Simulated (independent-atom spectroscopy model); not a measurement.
## X-ray reflectivity of MgO / GaN

Calculated: specular X-ray reflectivity by Parratt recursion with Névot-Croce roughness and Henke factors; no beam divergence or background; θ is the grazing angle of incidence, not 2θ. Photon energy 8047.8 eV; layers from the top.

```
layer  density (g/cm³)  thickness (nm)  roughness of its top (nm)
  MgO             3.49            3.45                        0.9
  GaN             6.15       substrate                        0.4
```

```tsv
θ (°)	log₁₀ R
0.1	0.00
0.15	-0.01
0.2	-0.01
0.25	-0.02
0.3	-0.03
0.35	-0.57
0.4	-1.30
0.45	-1.81
0.5	-2.28
0.55	-2.74
0.6	-3.27
0.65	-3.93
0.7	-4.68
0.75	-4.41
0.8	-4.07
0.85	-3.89
0.9	-3.81
0.95	-3.78
1	-3.79
1.05	-3.82
1.1	-3.87
1.15	-3.94
1.2	-4.03
1.25	-4.12
1.3	-4.23
1.35	-4.35
1.4	-4.47
1.45	-4.61
1.5	-4.75
1.55	-4.90
1.6	-5.05
1.65	-5.20
1.7	-5.34
1.75	-5.47
1.8	-5.58
1.85	-5.68
1.9	-5.75
1.95	-5.80
2	-5.85
2.05	-5.90
2.1	-5.94
2.15	-5.99
2.2	-6.04
2.25	-6.10
2.3	-6.15
2.35	-6.22
2.4	-6.28
2.45	-6.35
2.5	-6.42
2.55	-6.50
```

The reflectivity stays below one half from 0.35° on. Away from its ends the grid shows 1 minimum deeper than 0.02 in log₁₀ R, and log₁₀ R is -6.5 at 2.55°.
